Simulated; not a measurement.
RbAu (CsCl type, Pm-3m) under volume change, PBE in a plane-wave PAW code, scaled uniformly.

```
V (Å³/atom)  E − E(relaxed) (meV/atom)  P (GPa)
-----------  -------------------------  -------
33.565                            13.6     1.43
34.672                             5.7     0.87
35.778                             1.3     0.40
36.885                             0.0     0.00
37.991                             1.2    -0.33
39.098                             [?]      [?]
40.205                             [?]      [?]
```

Problem. Some entries are withheld; supply them.

Solution. 
- 39.098, E − E(relaxed) (meV/atom): 4.5
- 39.098, P (GPa): -0.61
- 40.205, E − E(relaxed) (meV/atom): 9.6
- 40.205, P (GPa): -0.85

Problem. What does a third-order Birch–Murnaghan fit give for V₀, B₀ and B′?

Solution. V₀ = 36.88 Å³/atom, B₀ = 12.1 GPa, B′ = 4.8.

The workflow started from an entry of the Crystallography Open Database (COD, 293 K). Whether it is the stable phase at ambient conditions was not checked. Symmetry was held in the PBE relaxation; its stability against distortions is not shown here. Spin–orbit coupling is left out wherever it is not named.

Potentials: the later of the program's two PAW sets.
